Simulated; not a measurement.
What a change of settings does to a run on Rb

The geometry is COD entry 9011009, unchecked; take it as a test cell. It differs from other determinations.

First run: DFT, PBE, all-electron LAPW, scalar-relativistic.

Command: `dft run input.yaml --threads 1 --pin off --max-ram 2048MiB --backend cpu --events-out ev --progress --plain --runs-dir out` The run took 2.5 s on 1 thread of Arm Neoverse V2, with other jobs on the host, peak memory 0.2 GiB.

```yaml
crystal:
  lattice:
    - [-2.8025, 2.8025, 2.8025]
    - [2.8025, -2.8025, 2.8025]
    - [2.8025, 2.8025, -2.8025]
  atoms:
    - { symbol: Rb, position: [0.0, 0.0, 0.0] }
kpoints:
  mp_grid: { grid: [8, 8, 8] }
scf:
  occupations: { method: fermi_dirac, width: 0.05 }
hamiltonian:
  xc: pbe
  pseudopotentials: { kind: all_electron, lapw: { basis_error: 0.001 } }
output:
  forces: true
  stress: true
relax:
  f_tol: 0.005
  max_steps: 80
  cell: {}
```

Result: converged; relaxed volume 91.279 Å³/atom; 14 SCF iterations in all.

The input is then changed:

```diff
@@ -7,5 +7,5 @@
     - { symbol: Rb, position: [0.0, 0.0, 0.0] }
 kpoints:
-  mp_grid: { grid: [8, 8, 8] }
+  mp_grid: { grid: [3, 3, 3] }
 scf:
   occupations: { method: fermi_dirac, width: 0.05 }
```

Predict the outcome of the changed run.

It converged; energy at zero smearing -92.3 meV/atom from the first run; relaxed volume 88.043 Å³/atom; 7 SCF iterations in all.
